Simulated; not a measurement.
A relaxation computed with an electronic-structure code, from input to last step.

```yaml
crystal:
  lattice:
    - [4.5188850018, 0.0, 0.0]
    - [-2.2594425009, 3.9134692084, 0.0]
    - [0.0, 0.0, 4.7692141899]
  atoms:
    - { symbol: Ga, position: [0.0, 0.0, 0.5] }
    - { symbol: Ga, position: [0.3333333333, 0.6666666667, 0.0] }
    - { symbol: Ga, position: [0.6666666667, 0.3333333333, 0.0] }
    - { symbol: Sn, position: [0.0, 0.0, 0.0] }
basis:
  ecutwfc: 420
kpoints:
  mp_grid: { grid: [6, 6, 4] }
hamiltonian:
  xc: pbe
scf:
  occupations: { method: gaussian, width: 0.1 }
  lower_state_search: "off"
output:
  forces: true
  stress: true
  eigenvalues: true
relax:
  adjacent_minimum: "off"
  f_tol: 0.04
  max_steps: 70
  cell: { stress_tol: 0.4 }
```

```bash
dft run input.yaml --threads 1 --pin off --max-ram 2560MiB --backend cpu --events-out ev --progress --plain --runs-dir out
```

The calculation used DFT PBE, scalar-relativistic, plane waves, PAW.

Of 10 frames 10 are shown, positions in Å and forces in eV/Å; the SCF threshold varies from step to step. Steps run on the plane waves of an earlier cell, with a Pulay correction in the pressure. The basis is chosen afresh for the last frame, the zero of the energies, and at times for earlier ones too; energy and pressure step there, also at an unchanged geometry. Here that happened at step 7 (-19 meV/atom, 1.3 GPa); the frames before carry an error of that size.

```xyz
4
Lattice="4.5189 0.0000 0.0000 -2.2594 3.9135 0.0000 0.0000 0.0000 4.7692" Properties=species:S:1:pos:R:3:forces:R:3 pbc="T T T" step=1 free_energy_over_end_meV_per_atom=599.59 pressure_GPa=26.06
Ga    0.0000    0.0000    2.3846    0.0000    0.0000    0.0000
Ga    0.0000    2.6090    0.0000    0.0000    0.0000    0.0000
Ga    2.2594    1.3045    0.0000    0.0000    0.0000    0.0000
Sn    0.0000    0.0000    0.0000    0.0000    0.0000    0.0000
4
Lattice="4.7392 0.0000 0.0000 -2.3696 4.1043 0.0000 0.0000 0.0000 4.9458" Properties=species:S:1:pos:R:3:forces:R:3 pbc="T T T" step=2 free_energy_over_end_meV_per_atom=241.64 pressure_GPa=13.19
Ga    0.0000    0.0000    2.4729    0.0000    0.0000    0.0000
Ga    0.0000    2.7362    0.0000    0.0000    0.0000    0.0000
Ga    2.3696    1.3681    0.0000    0.0000    0.0000    0.0000
Sn    0.0000    0.0000    0.0000    0.0000    0.0000    0.0000
4
Lattice="4.9595 0.0000 0.0000 -2.4797 4.2950 0.0000 0.0000 0.0000 5.1271" Properties=species:S:1:pos:R:3:forces:R:3 pbc="T T T" step=3 free_energy_over_end_meV_per_atom=68.22 pressure_GPa=4.59
Ga    0.0000    0.0000    2.5636    0.0000    0.0000    0.0000
Ga    0.0000    2.8634    0.0000    0.0000    0.0000    0.0000
Ga    2.4797    1.4317    0.0000    0.0000    0.0000    0.0000
Sn    0.0000    0.0000    0.0000    0.0000    0.0000    0.0000
4
Lattice="5.0757 0.0000 0.0000 -2.5379 4.3957 0.0000 0.0000 0.0000 5.2846" Properties=species:S:1:pos:R:3:forces:R:3 pbc="T T T" step=4 free_energy_over_end_meV_per_atom=31.76 pressure_GPa=1.05
Ga    0.0000    0.0000    2.6423    0.0000    0.0000    0.0000
Ga    0.0000    2.9305    0.0000    0.0000    0.0000    0.0000
Ga    2.5379    1.4652    0.0000    0.0000    0.0000    0.0000
Sn    0.0000    0.0000    0.0000    0.0000    0.0000    0.0000
4
Lattice="5.0870 0.0000 0.0000 -2.5435 4.4055 0.0000 0.0000 0.0000 5.4334" Properties=species:S:1:pos:R:3:forces:R:3 pbc="T T T" step=5 free_energy_over_end_meV_per_atom=24.77 pressure_GPa=0.20
Ga    0.0000    0.0000    2.7167    0.0000    0.0000    0.0000
Ga    0.0000    2.9370    0.0000    0.0000    0.0000    0.0000
Ga    2.5435    1.4685    0.0000    0.0000    0.0000    0.0000
Sn    0.0000    0.0000    0.0000    0.0000    0.0000    0.0000
4
Lattice="5.0857 0.0000 0.0000 -2.5428 4.4043 0.0000 0.0000 0.0000 5.4879" Properties=species:S:1:pos:R:3:forces:R:3 pbc="T T T" step=6 free_energy_over_end_meV_per_atom=24.60 pressure_GPa=-0.10
Ga    0.0000    0.0000    2.7440    0.0000    0.0000    0.0000
Ga    0.0000    2.9362    0.0000    0.0000    0.0000    0.0000
Ga    2.5428    1.4681    0.0000    0.0000    0.0000    0.0000
Sn    0.0000    0.0000    0.0000    0.0000    0.0000    0.0000
4
Lattice="5.0857 0.0000 0.0000 -2.5428 4.4043 0.0000 0.0000 0.0000 5.4879" Properties=species:S:1:pos:R:3:forces:R:3 pbc="T T T" step=7 free_energy_over_end_meV_per_atom=5.88 pressure_GPa=1.17
Ga    0.0000    0.0000    2.7440    0.0000    0.0000    0.0000
Ga    0.0000    2.9362    0.0000    0.0000    0.0000    0.0000
Ga    2.5428    1.4681    0.0000    0.0000    0.0000    0.0000
Sn    0.0000    0.0000    0.0000    0.0000    0.0000    0.0000
4
Lattice="5.1164 0.0000 0.0000 -2.5582 4.4309 0.0000 0.0000 0.0000 5.5659" Properties=species:S:1:pos:R:3:forces:R:3 pbc="T T T" step=8 free_energy_over_end_meV_per_atom=1.64 pressure_GPa=0.53
Ga    0.0000    0.0000    2.7829    0.0000    0.0000    0.0000
Ga    0.0000    2.9540    0.0000    0.0000    0.0000    0.0000
Ga    2.5582    1.4770    0.0000    0.0000    0.0000    0.0000
Sn    0.0000    0.0000    0.0000    0.0000    0.0000    0.0000
4
Lattice="5.1445 0.0000 0.0000 -2.5722 4.4553 0.0000 0.0000 0.0000 5.6379" Properties=species:S:1:pos:R:3:forces:R:3 pbc="T T T" step=9 free_energy_over_end_meV_per_atom=0.23 pressure_GPa=0.07
Ga    0.0000    0.0000    2.8190    0.0000    0.0000    0.0000
Ga    0.0000    2.9702    0.0000    0.0000    0.0000    0.0000
Ga    2.5722    1.4851    0.0000    0.0000    0.0000    0.0000
Sn    0.0000    0.0000    0.0000    0.0000    0.0000    0.0000
4
Lattice="5.1445 0.0000 0.0000 -2.5722 4.4553 0.0000 0.0000 0.0000 5.6379" Properties=species:S:1:pos:R:3:forces:R:3 pbc="T T T" step=10 free_energy_over_end_meV_per_atom=0.00 pressure_GPa=0.06
Ga    0.0000    0.0000    2.8190    0.0000    0.0000    0.0000
Ga    0.0000    2.9702    0.0000    0.0000    0.0000    0.0000
Ga    2.5722    1.4851    0.0000    0.0000    0.0000    0.0000
Sn    0.0000    0.0000    0.0000    0.0000    0.0000    0.0000
```

The start puts this composition into another compound's structure type, which needn't suit it. The cell swells from 21.1 to 32.3 Å³ an atom, so the end can be far from any stable crystal. At the end the space group is P6/mmm (tolerance 0.05 Å).

It took 26 s on 1 thread of Intel(R) Xeon(R) 6975P-C (Granite Rapids) (shared host), peak memory 0.45 GiB.

The k mesh is coarse.